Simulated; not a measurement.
**CmPt₃ in the TiAl3-type structure**

The computed numbers are results of PBEsol, scalar-relativistic (collinear spin) in a plane-wave PAW code at 420 eV, 10×10×10 k-mesh, Gaussian smearing of 0.05 eV. The datasets are the program's generated set soft_2.

```cif
data_structure
_symmetry_space_group_name_H-M 'I4/mmm'
_symmetry_Int_Tables_number 139
_cell_length_a 4.0931
_cell_length_b 4.0931
_cell_length_c 8.3446
_cell_angle_alpha 90.000
_cell_angle_beta 90.000
_cell_angle_gamma 90.000
_cell_volume 139.80
loop_
_atom_site_label
_atom_site_type_symbol
_atom_site_symmetry_multiplicity
_atom_site_Wyckoff_symbol
_atom_site_fract_x
_atom_site_fract_y
_atom_site_fract_z
_atom_site_occupancy
Cm1 Cm 2 a 0.00000 0.00000 0.00000 1
Pt1 Pt 2 b 0.50000 0.50000 0.00000 1
Pt2 Pt 4 d 0.00000 0.50000 0.25000 1
```

The structure was built from a prototype; whether the compound forms in it isn't claimed.

Magnetic state: ferromagnetic, site spin moments Cm 6.52 μB.

Q: Which orbitals carry the states at the Fermi level, and how many states are there?

A: Within 0.1 eV of it: Pt 5d 69 %, Cm 6d 12 %, Pt 6s 11 % (shares among the projected shells; no valence p shell of Pt is among them; no valence p shell of Cm is among them). The Fermi level sits on a steep edge: the density of states is 6.1, 3.9 and 3.0 states/eV per cell at −0.1, 0 and +0.1 eV.

Density of states (tetrahedra, averaged over 0.3 eV; states/eV per cell of 4 atoms; energy in eV from the Fermi level; projections on Löwdin-orthogonalised atomic orbitals, summed over sites):

```
    E  total  Pt 5d up  Pt 5d down  Cm 5f up  Cm 5f down  Cm 6d up  Pt 6s
-5.80    1.8       0.4         0.3       0.0         0.0       0.2    0.7
-5.50    3.1       0.8         0.7       0.0         0.0       0.3    0.8
-5.20    3.9       1.2         1.0       0.0         0.0       0.4    0.7
-4.90    6.0       2.3         2.0       0.1         0.0       0.4    0.6
-4.60    7.1       2.8         2.8       0.1         0.0       0.3    0.4
-4.30    5.6       2.1         2.5       0.1         0.0       0.2    0.2
-4.00    4.7       2.1         1.9       0.1         0.0       0.2    0.1
-3.70    6.4       2.6         2.8       0.2         0.0       0.2    0.1
-3.40    6.4       2.7         2.7       0.3         0.0       0.2    0.1
-3.10    7.2       3.1         2.8       0.5         0.0       0.2    0.2
-2.80    7.6       3.1         3.0       0.8         0.1       0.1    0.2
-2.50    8.8       3.2         3.5       1.3         0.1       0.1    0.2
-2.20    7.5       2.4         3.2       1.2         0.1       0.2    0.1
-1.90    8.6       2.8         2.8       2.2         0.1       0.3    0.2
-1.60    9.8       1.5         3.7       3.6         0.1       0.2    0.2
-1.30   13.1       2.3         2.4       7.7         0.1       0.2    0.2
-1.00    6.7       2.3         1.5       2.4         0.1       0.1    0.1
-0.70    6.5       2.5         1.8       1.5         0.1       0.2    0.1
-0.40    5.1       2.1         1.6       0.6         0.0       0.2    0.2
-0.10    5.3       2.1         1.5       0.3         0.1       0.3    0.5
 0.20    2.1       0.9         0.3       0.1         0.0       0.2    0.2
 0.50    1.0       0.2         0.2       0.0         0.0       0.1    0.1
 0.80    0.9       0.2         0.1       0.0         0.0       0.1    0.1
 1.10    1.0       0.1         0.1       0.0         0.1       0.1    0.1
 1.40    1.3       0.1         0.1       0.0         0.4       0.2    0.2
 1.70    3.0       0.1         0.3       0.0         1.6       0.2    0.3
 2.00    5.7       0.3         0.4       0.0         3.8       0.2    0.4
 2.30   15.8       0.4         0.7       0.0        13.1       0.5    0.4
 2.60    3.6       0.2         0.3       0.0         1.8       0.5    0.3
 2.90    2.0       0.2         0.2       0.0         0.4       0.4    0.2
 3.20    1.9       0.2         0.2       0.0         0.2       0.5    0.2
 3.50    1.6       0.2         0.1       0.0         0.1       0.4    0.1
 3.80    1.8       0.2         0.2       0.0         0.1       0.5    0.2
 4.10    1.8       0.2         0.1       0.0         0.1       0.6    0.2
 4.40    2.0       0.2         0.1       0.0         0.1       0.7    0.2
 4.70    2.3       0.2         0.2       0.0         0.1       0.8    0.2
 5.00    2.3       0.2         0.2       0.0         0.1       0.6    0.2
```

Without a U the 5f levels of Cm lie too near the Fermi level, so their share of the states there, and what hangs on it, is overstated. Scalar-relativistic only: spin–orbit splittings of the heavy atoms' levels are missing. Site moments are of spin, integrated over atomic spheres. No antiparallel order was tried.

Run time: the run behind this (4 atoms in its input, 2 SCF iterations) took 37 s of wall time on 4 threads (processor not recorded). The program was a development build.
